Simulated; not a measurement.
HfSi (Pnma), relaxed with LDA (plane waves, PAW): a = 6.7703 Å, b = 3.7262 Å, c = 5.1636 Å, α = β = γ = 90.00°.

```
Item                                  Value
------------------------------------  -----
ΔH_f (eV/atom)                        -0.91
B₀ by P(V) fit (GPa)                    166
highest Γ mode, no LO–TO term (cm⁻¹)    416
```

### Question
The same phase is relaxed and computed with PBEsol in the same code. What are the cell and these values now?

### Answer
a = 6.8220 Å, b = 3.7588 Å, c = 5.2024 Å, α = 90.00°, β = 90.00°, γ = 90.00°.

- ΔH_f (eV/atom): -0.90
- B₀ by P(V) fit (GPa): 159
- highest Γ mode, no LO–TO term (cm⁻¹): 410

Standing as an ambient phase not checked: HfSi, Pnma (Si on 4c, Hf on 4c). All cells were relaxed under the symmetry of their starts (and spin orders); stability against distortions was not tested throughout. Rows with no word on spin ran without spin polarisation. Scalar-relativistic: spin–orbit coupling is off unless named, which matters more the heavier the elements.

Potentials: the later of the program's two PAW sets.

The program is a plane-wave DFT code.

Formation energies count from the lowest solids of the elements computed at the same level, not from gases.
